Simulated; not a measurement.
Property card for TiTe2

TiTe2:
```yaml
crystal:
  lattice:
    - [6.76136, 0.00000, 0.00000]
    - [0.00000, 6.76136, 0.00000]
    - [0.00000, 0.00000, 3.76631]
  atoms:
    - { symbol: Ti, position: [0.00000, 0.00000, 0.00000] }
    - { symbol: Ti, position: [0.50000, 0.50000, 0.50000] }
    - { symbol: Te, position: [0.29631, 0.29631, 0.00000] }
    - { symbol: Te, position: [0.79631, 0.20369, 0.50000] }
    - { symbol: Te, position: [0.20369, 0.79631, 0.50000] }
    - { symbol: Te, position: [0.70369, 0.70369, 0.00000] }
```

Space group P4_2/mnm (No. 136), rutile; conventional cell a = b = 6.7614 Å, c = 3.7663 Å, α = β = γ = 90.00°.

Method: the unnamed program at the PBE level (PAW). Structure relaxed to zero pressure with the same functional. Other levels are named where they apply.

### Cell and energy

```
Quantity                                                       Value
-----------------------------------------------------  -------------
Volume per atom                                             28.70 Å³
Density                                                   5.85 g/cm³
Formation energy from the elements (no fitted shifts)  -0.58 eV/atom
```

### Electronic structure

```
Item                                                                        Result
------------------------------------  --------------------------------------------
Electronic character                                             metallic (no gap)
Density of states at the Fermi level  0.28 states/eV per atom (mean over ±0.08 eV)
```

The cell is a constructed one: a structure type filled with these elements; neither database checked (COD, Materials Project) lists it. COD files the formula under space group No. 164. Whether it is the stable phase at ambient conditions was not checked. The cell was relaxed with PBE under the symmetry of its start; its stability against distortions is not shown here. No spin polarisation was allowed. The references are the lowest solids computed at this level, not always the standard phases. Scalar-relativistic: spin–orbit coupling is off unless named, which matters more the heavier the elements.

Potentials: the earlier of the program's two PAW sets.
